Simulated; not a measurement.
BAs:
```
BAs
1.0
    3.42902     0.00000     0.00000
   -1.71451     2.96962     0.00000
    0.00000     0.00000     7.40253
B As
3 3
Direct
  0.00000   0.50000   0.33333
  0.50000   0.50000   0.66667
  0.50000   0.00000   0.00000
  0.00000   0.50000   0.83333
  0.50000   0.50000   0.16667
  0.50000   0.00000   0.50000
```

Relaxed with PBEsol. Independent-particle spectrum: no excitons, no local fields, no scissors shift; 0.1 eV broadening; ε₁ of the summed bands alone.

Q: Tabulate the dielectric function from PBEsol (plane waves, PAW).

A: 

```
E (eV)  ε₁ xx  ε₂ xx   ε₁ zz  ε₂ zz
------  -----  -----  ------  -----
0.0     15.61   0.00   17.64   0.00
0.5     15.81   0.00   17.89   0.00
1.0     16.48   0.00   18.69   0.00
1.5     17.76   0.00   20.25   0.00
2.0     20.11   0.00   23.17   0.00
2.5     25.15   0.17   30.30   0.80
3.0     37.87   4.11   42.54   5.77
3.5     46.66  39.65   38.95  38.46
4.0     -0.36  41.62   14.82  56.78
4.5     -7.25  28.11  -17.54  43.85
5.0     -7.96  20.48  -16.85  24.38
5.5     -8.11  14.75  -17.05  15.15
6.0     -8.06  11.66  -13.18   9.12
6.5     -6.98   9.09  -10.01   6.30
7.0     -6.52   7.31   -8.16   4.98
7.5     -5.52   6.17   -6.64   4.23
8.0     -5.08   5.32   -6.08   3.60
8.5     -5.04   4.60   -5.15   2.58
9.0     -4.61   3.47   -4.16   2.08
9.5     -4.02   2.85   -3.68   2.27
10.0    -3.56   2.42   -3.33   1.81
10.5    -3.17   2.07   -2.96   1.49
11.0    -2.81   1.71   -2.49   1.28
11.5    -2.50   1.56   -2.20   1.21
12.0    -2.33   1.27   -1.99   1.13
```

With all bands, ε∞ without local fields is 15.7 (xx = yy), 17.7 (zz). DFPT, with local fields, gives 15.1 (xx = yy), 17.3 (zz).

Space group P6_422. The start of the workflow was typed in or built on a structure type; neither database checked (COD, Materials Project) lists it. It is not the phase usual at ambient conditions (space group No. 216). The cell was relaxed with PBEsol under the symmetry of its start; of distortions, only those at the zone centre were tested. Its formation energy is positive at this level, so the cell may be metastable or incomplete. Scalar-relativistic: spin–orbit coupling is off unless named, which matters more the heavier the elements.

Potentials: the earlier of the program's two PAW sets. The files were generated under PBE; for other functionals the program regenerates the frozen cores, and for LDA and PBEsol the local potential too.
